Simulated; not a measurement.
AuI:
```
CELL_PARAMETERS angstrom
      4.60527     0.00000     0.00000
      0.00000     4.60527     0.00000
      0.00000     0.00000    14.74621
ATOMIC_POSITIONS crystal
  Au 0.75000 0.25000 0.75000
  Au 0.25000 0.25000 0.25000
  Au 0.25000 0.75000 0.75000
  Au 0.75000 0.75000 0.25000
  I  0.00000 0.50000 0.61088
  I  0.00000 0.50000 0.11088
  I  0.50000 0.00000 0.38912
  I  0.50000 0.00000 0.88912
```

Relaxed with PBE. Special points in fractions of this cell's reciprocal vectors: Γ (0.000, 0.000, 0.000); X (0.000, 0.500, 0.000); M (0.500, 0.500, 0.000); Z (0.000, 0.000, 0.500); R (0.000, 0.500, 0.500); A (0.500, 0.500, 0.500).

List the band energies nearest the valence-band maximum at these points for DFT-PBE with PAW potentials.

In eV from the valence-band maximum; about four levels below and three above (degenerate sets whole), none deeper than 8.9 eV; points with the same levels are listed once.

```csv
k,below,above
Γ,-0.58 -0.58 0.00 0.00,2.11 2.83 3.06
X,-0.87 -0.87 -0.86 -0.86,2.11 2.11 2.88 2.88
M,-0.88 -0.88 -0.88 -0.88 -0.33 -0.33,2.25 2.25 2.59 2.59
Z,-0.55 -0.55 -0.01 -0.01,2.55 2.55 3.10 3.10
R,-0.86 -0.86 -0.86 -0.86,2.48 2.48 2.48 2.48
A,-0.78 -0.78 -0.33 -0.33,2.37 2.37 2.72 2.72
```

Space group P4_2/ncm. The workflow started from a Materials Project entry (that database holds measured and hypothetical structures alike); the Crystallography Open Database files this formula in space group No. 138, but the cells were not matched. Whether it is the stable phase at ambient conditions was not checked. The PBE relaxation kept the symmetry of its start; whether a distortion lowers the energy is not shown. The volume lies over 15 % above that of the usual cell of this phase: another minimum, or an error of the functional. A crystal of weakly bound layers computed without a dispersion correction: the cell and the soft elastic constants depend strongly on that. Spin–orbit coupling is left out wherever it is not named.

Potentials: the later of the program's two PAW sets.
